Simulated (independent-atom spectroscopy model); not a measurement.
**BaPbO₃: microprobe k-ratios**

Material: BaPbO₃, density 8.426 g/cm³ (from a cell in the Crystallography Open Database). k-ratios are calculated against notional pure-element standards by Monte Carlo with 8000 tracks; absorption is included, secondary fluorescence is not, and H to Be give no line. Absorption of lines under 1 keV comes from tables that are poor there, so their k-ratios are uncertain by tens of per cent; lines near an edge of the matrix are ill-defined too.

Beam 20 keV at normal incidence, take-off angle 52.5°.

| line | mass share (%) | k-ratio | k / mass fraction | escaping fraction | mean depth (nm) |
| --- | --- | --- | --- | --- | --- |
| Ba Lα | 35.0 | 0.307 | 0.88 | 0.83 | 300 |
| Pb Mα | 52.8 | 0.457 | 0.87 | 0.70 | 340 |
| O Kα | 12.2 | 0.0534 | 0.44 | 0.19 | 370 |

Run: 0.75 s of CPU time on 1 thread of Intel(R) Xeon(R) Processor @ 2.60GHz (shared host), peak memory 0.87 GiB. The time includes the standards where they had not yet been cached.
